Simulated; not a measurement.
A run. Input:

Input:
```yaml
crystal:
  lattice:
    - [2.9776648837, 0.0, 0.0]
    - [-1.4888324419, 2.5787334333, 0.0]
    - [0.0, 0.0, 5.1188667509]
  atoms:
    - { symbol: Zn, position: [0.0, 0.0, 0.0] }
    - { symbol: Zn, position: [0.0, 0.0, 0.5] }
    - { symbol: O, position: [0.3333333333, 0.6666666667, 0.25] }
    - { symbol: O, position: [0.6666666667, 0.3333333333, 0.75] }
kpoints:
  mp_grid: { grid: [11, 11, 6] }
  band_path:
    path:
      - [[0.0, 0.0, 0.0], [0.5, 0.0, 0.0], [0.3333333333, 0.3333333333, 0.0], [0.0, 0.0, 0.0], [0.0, 0.0, 0.5], [0.5, 0.0, 0.5], [0.3333333333, 0.3333333333, 0.5], [0.0, 0.0, 0.5]]  # Γ-M-K-Γ-A-L-H-A
      - [[0.5, 0.0, 0.5], [0.5, 0.0, 0.0]]  # L-M
      - [[0.3333333333, 0.3333333333, 0.5], [0.3333333333, 0.3333333333, 0.0]]  # H-K
      - [VBM, CBM]
    npoints: 12
basis: { xc_grid: 2 }
hamiltonian:
  xc: pbesol
  pseudopotentials: { kind: paw }
scf:
  n_extra_bands: 8
  convergence: { dr2_threshold: 0.0000000001 }
  occupations: { method: fixed }
checkpoint: { write: static.run }
output:
  forces: true
  stress: true
  eigenvalues: true
  cutoff_correction: 700 eV
  dos:
    e_range: [-15.0, 12.0]
    de: 0.05
    nscf_kmesh: { grid: [16, 16, 8] }
    projected: { site_lists: { cell: [O, Zn] } }
```

Output (shortened):

```
Pseudopotential: Zn, paw, valence charge 12
Pseudopotential: O, paw, valence charge 6
Functional definition: PBEsol
Crystal: 4 atoms, lattice volume = 39.306 Å³
Basis set: ecut = 420 eV, 749 PW (Γ), exchange–correlation on 40×40×72 points (8 copies of the dense FFT grid, shifted against one another)
Bands: 26, of which v1, the nominal top of the filled ones, is band 18 counted from 1 (17 counted from 0)
Symmetry: 24 space group operations
Space group: P63/mmc (ITA 194), of the structure as read, at distance tolerance 3.4e-5 Å
k-points: 64 of 726
SCF iter   1: F=—  HF=-7683.512944 eV  |F-HF|=—  |Δ(HF+E_count)|=         —  Δρ=1.68e-2  dr2=8.92e-2  ethr=1.77e-3  ⟨swp⟩=5.2  Hψ=6563  notcnv=0  defer=382
preconditioner: auto → none
SCF iter   2: F=—  HF=-7683.495638 eV  |F-HF|=—  |Δ(HF+E_count)|=   1.73e-2  Δρ=9.64e-3  dr2=2.70e-2  ethr=2.48e-4  ⟨swp⟩=2.0  Hψ=3460  notcnv=0  defer=381
SCF iter   3: F=—  HF=-7683.488153 eV  |F-HF|=—  |Δ(HF+E_count)|=   7.49e-3  Δρ=7.97e-4  dr2=1.75e-4  ethr=7.51e-5  ⟨swp⟩=2.2  Hψ=2440  notcnv=0  defer=384
SCF iter   4: F=—  HF=-7683.488120 eV  |F-HF|=—  |Δ(HF+E_count)|=   3.30e-5  Δρ=5.68e-4  dr2=4.92e-5  ethr=4.87e-7  ⟨swp⟩=2.0  Hψ=2495  notcnv=0  defer=341
SCF iter   5: F=—  HF=-7683.488081 eV  |F-HF|=—  |Δ(HF+E_count)|=   3.90e-5  Δρ=3.47e-5  dr2=1.80e-7  ethr=1.37e-7  ⟨swp⟩=1.5  Hψ=1967  notcnv=0  defer=125
SCF iter   6: F=—  HF=-7683.488078 eV  |F-HF|=—  |Δ(HF+E_count)|=   2.80e-6  Δρ=5.50e-6  dr2=3.04e-9  ethr=5.01e-10  ⟨swp⟩=2.3  Hψ=2587  notcnv=0  defer=124
SCF iter   7: F=-7683.488078 eV  HF=-7683.488078 eV  |F-HF|=1.64e-11  |Δ(HF+E_count)|=   2.47e-9  Δρ=4.59e-7  dr2=2.61e-11  ethr=1.00e-12  ⟨swp⟩=9.1  Hψ=8960  notcnv=0
SCF 1 converged in 7 iterations: F = -7683.488078 eV  dr2 = 2.61e-11
NSCF: frozen V_eff on 28 k-points
NSCF: frozen V_eff on 28 k-points
NSCF: frozen V_eff on 28 k-points
NSCF: frozen V_eff on 28 k-points
NSCF: frozen V_eff on 4 k-points
NSCF: frozen V_eff on 11 k-points
NSCF: frozen V_eff on 8 k-points
NSCF: frozen V_eff on 3 k-points
NSCF: frozen V_eff on 3 k-points
NSCF: frozen V_eff on 3 k-points
NSCF: frozen V_eff on 3 k-points
NSCF: frozen V_eff on 124 k-points
NSCF: frozen V_eff on 150 k-points
SCF converged after 7 iterations
Free energy (F): -7683.488078 eV
Harris-Foulkes:  -7683.488078 eV  (|F-HF|=1.64e-11)
Internal energy: -7683.488078 eV  (E = F + TS)
E sigma→0 (E₀):  -7683.488078 eV
Estimated correction to a cutoff of 700 eV: -0.021711 eV
Fermi energy:    9.834855 eV
--- Per-component energies (eV) ---
  E_band       = 150.689993
  E_kinetic    = 611.845470
  E_local      = -3463.808217  (includes V_loc(G=0)·N_el)
  E_nonlocal   = 1341.075688
  E_hartree    = 1417.527885
  E_xc         = -415.552727
  E_vxc        = -290.399772  (∫ρ·V_xc dr)
  E_paw        = -3897.856670  (= ΣΔE_a)
  E_vpaw       = -883.082984  (= ΣTr[D̂ρ^β])
  E_aug_tail   = 0.003926  (compensation charges beyond the density's cutoff)
  E_ewald      = -3278.388718
  E_core_change = 1.665286  (= ΣΔE_core)
  E_smearing   =  0.000000  (= −TS)
  E_closure    = 0.000000  (closes the sum)
  Σ components = -7683.488078   (vs F -7683.488078, Δ=0.00e0)
  [band-id]    e_kinetic+e_local+e_nonlocal+2·e_hartree+e_vxc+e_vpaw+e_augmentation_tail = 150.689880   (vs E_band 150.689993, Δ=-1.13e-4)
--- Forces (eV/Å), atoms counted from 1 ---
  atom   1  Zn     0.00000000     0.00000000     0.00000000
  atom   2  Zn     0.00000000     0.00000000     0.00000000
  atom   3  O      0.00000000     0.00000000     0.00000000
  atom   4  O      0.00000000     0.00000000     0.00000000
  max |Σ_I F_I| component: 1.85e-17 eV/Å
--- Stress (GPa, compression-positive) ---
       -0.000764       0.000000       0.000000
        0.000000      -0.000764       0.000000
        0.000000       0.000000       0.015224
  P = ⅓ Tr σ = 0.0046 GPa (0.046 kbar)
--- Band table (eV; the first three rows and the last of 64) ---
  k-point 0: bands = ["-8.6840", "-7.4201", "2.3047", "3.9524", "3.9524", "4.1276", "4.8289", "4.8289", "4.8930", "4.8930", "5.3479", "5.3479", "6.3171", "8.1787", "8.5713", "8.5713", "9.8349", "9.8349", "10.5173", "15.3191", "18.4759", "23.7093", "23.7093", …
  k-point 1: bands = ["-8.6124", "-7.5220", "2.5225", "4.0096", "4.0096", "4.1494", "4.8342", "4.8342", "4.8523", "4.8523", "5.2815", "5.2815", "6.2348", "7.5386", "8.6850", "8.6850", "9.7693", "9.7693", "11.2154", "15.1356", "18.7109", "23.8195", "23.8195", …
  k-point 2: bands = ["-8.4092", "-7.7844", "3.0963", "4.1225", "4.1714", "4.1714", "4.6571", "4.6571", "4.9186", "4.9186", "5.1462", "5.1462", "6.0627", "6.5662", "8.9635", "8.9635", "9.5792", "9.5792", "12.4314", "14.5541", "19.4606", "22.4422", "24.1647", …
  k-point 63: bands = ["-7.1056", "-7.1056", "3.5505", "3.5505", "4.0102", "4.0102", "4.2034", "4.2034", "4.9997", "4.9997", "5.4489", "5.4489", "5.9036", "5.9036", "6.6239", "6.6239", "9.4695", "9.4695", "16.7022", "16.7022", "18.0138", "18.0138", "20.6338", …
```

Cost: about 18 core-seconds (a rough figure) on shared cores.

Space group P6_3/mmc (NiAs type). The start of the workflow was typed in or built on a structure type; the Crystallography Open Database copy checked does not list it. It is not the phase usual at ambient conditions (space group No. 186). The PBEsol relaxation kept the symmetry of its start; of distortions, only those at the zone centre were tested.

Potentials: the later of the program's two PAW sets.

The program is a plane-wave DFT code.
